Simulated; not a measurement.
# B as a free-standing sheet: computed properties

B:
```
CELL_PARAMETERS angstrom
      4.01376     0.00000     0.00000
      0.00000     4.01376     0.00000
      0.00000     0.00000    26.00000
ATOMIC_POSITIONS crystal
  B  0.79295 0.50000 0.50000
  B  0.20705 0.50000 0.50000
  B  0.50000 0.79295 0.50000
  B  0.50000 0.20705 0.50000
```
The layer is periodic in x and y and isolated along z.

Method: plane-wave PAW r²SCAN+D4. Lattice and atoms are relaxed at this level; other levels are named.

### Structure

```
Property                                    Result
-------------------------------------  -----------
In-plane lattice                       a = 4.014 Å
Distance between the outermost nuclei       0.00 Å
```

### Electronic structure

```
Item                     Value
--------------------  --------
Electronic character  metallic
Work function          5.69 eV
```

Space group P4/mmm. The layer was typed in or built on a layer type; whether it exists free-standing was not checked. It is flat by the symmetry kept. The r²SCAN+D4 relaxation kept the symmetry of its start; its stability against distortions is not shown here.

Potentials: the later of the program's two PAW sets.
